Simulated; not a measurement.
# LiMg6GaO8 — ¹⁷O NMR of the central transition

Cell: a computed structure from the Materials Project (it need not be an observed phase), atoms as given.

```yaml
crystal:
  lattice:
    - [4.24579, 0.00000, 0.00000]
    - [0.00000, 4.24579, 0.00000]
    - [0.00000, 0.00000, 8.47301]
  atoms:
    - { symbol: Li, position: [0.00000, 0.00000, 0.00000] }
    - { symbol: Mg, position: [0.50000, 0.50000, 0.00000] }
    - { symbol: Mg, position: [0.50000, 0.50000, 0.50000] }
    - { symbol: Mg, position: [0.00000, 0.50000, 0.23864] }
    - { symbol: Mg, position: [0.00000, 0.50000, 0.76136] }
    - { symbol: Mg, position: [0.50000, 0.00000, 0.23864] }
    - { symbol: Mg, position: [0.50000, 0.00000, 0.76136] }
    - { symbol: Ga, position: [0.00000, 0.00000, 0.50000] }
    - { symbol: O, position: [0.00000, 0.00000, 0.27310] }
    - { symbol: O, position: [0.00000, 0.00000, 0.72690] }
    - { symbol: O, position: [0.50000, 0.50000, 0.25346] }
    - { symbol: O, position: [0.50000, 0.50000, 0.74654] }
    - { symbol: O, position: [0.00000, 0.50000, 0.00000] }
    - { symbol: O, position: [0.00000, 0.50000, 0.50000] }
    - { symbol: O, position: [0.50000, 0.00000, 0.00000] }
    - { symbol: O, position: [0.50000, 0.00000, 0.50000] }
```

Atoms are numbered from 1 in the order listed; like atoms form one site, named after its first atom.

All values are calculated (DFT, r2SCAN, plane waves and PAW, scalar-relativistic, 500 eV cutoff, Γ-centred 6×6×3 k-points, Fermi–Dirac smearing 0.02 eV), not measured.

¹⁷O has I = 5/2 and Q = -25.58 mb (Pyykkö 2018); at 23.5 T its Larmor frequency is ν₀ = 135.7 MHz. Only the quadrupole interaction is simulated: positions count from each site's isotropic chemical shift, and J coupling is left out, as are shift anisotropy and dipolar coupling, which fast spinning averages.

Task: Give C_Q, η, the quadrupolar product P_Q = |C_Q|(1 + η²/3)^½, the second-order isotropic shift and the breadth of the pattern (fast magic-angle spinning) for each O site.

Result: 

```json
{"site": "O9", "first shell": "1 Ga at 1.92 Å, 4 Mg at 2.14 Å, 1 Li at 2.31 Å", "C_Q (MHz)": "-3.25", "η": "0.00", "P_Q (MHz)": "3.25", "δ_QIS (ppm)": "-3.44", "breadth (kHz)": "1.00"}
{"site": "O11", "first shell": "6 Mg at 2.09–2.15 Å", "C_Q (MHz)": "0.182", "η": "0.00", "P_Q (MHz)": "0.182", "δ_QIS (ppm)": "-0.0107", "breadth (kHz)": "0.00312"}
{"site": "O13", "first shell": "4 Mg at 2.02–2.12 Å, 2 Li at 2.12 Å", "C_Q (MHz)": "1.02", "η": "0.68", "P_Q (MHz)": "1.09", "δ_QIS (ppm)": "-0.389", "breadth (kHz)": "0.121"}
{"site": "O14", "first shell": "4 Mg at 2.12–2.21 Å, 2 Ga at 2.12 Å", "C_Q (MHz)": "-3.89", "η": "0.21", "P_Q (MHz)": "3.92", "δ_QIS (ppm)": "-5.01", "breadth (kHz)": "1.54"}
```

δ_QIS = −(ν_Q²/30ν₀²)[I(I+1) − 3/4](1 + η²/3) × 10⁶ ppm with ν_Q = 3|C_Q|/[2I(2I−1)]; it falls as 1/B₀² in ppm, and the breadth as 1/B₀ in kHz.

An axis of threefold or higher order runs through O9 and O11, so V_zz lies along it and η is zero.

At this cell the r2SCAN pressure is -6 GPa, so with r2SCAN the cell would shrink if it were relaxed. The entry's cell may itself be off. The largest force is 0.3 eV/Å, so the atoms aren't at the calculated equilibrium and relaxing them would move these values.

The run behind this (16 atoms in its input) needed 47 s (wall time) on one thread of Arm Neoverse V1. Launch command: `dft run input.yaml --threads 1 --pin off --max-ram 2560MiB --backend cpu --events-out ev --progress --plain --runs-dir out`. The host was shared, and the program was a development build.
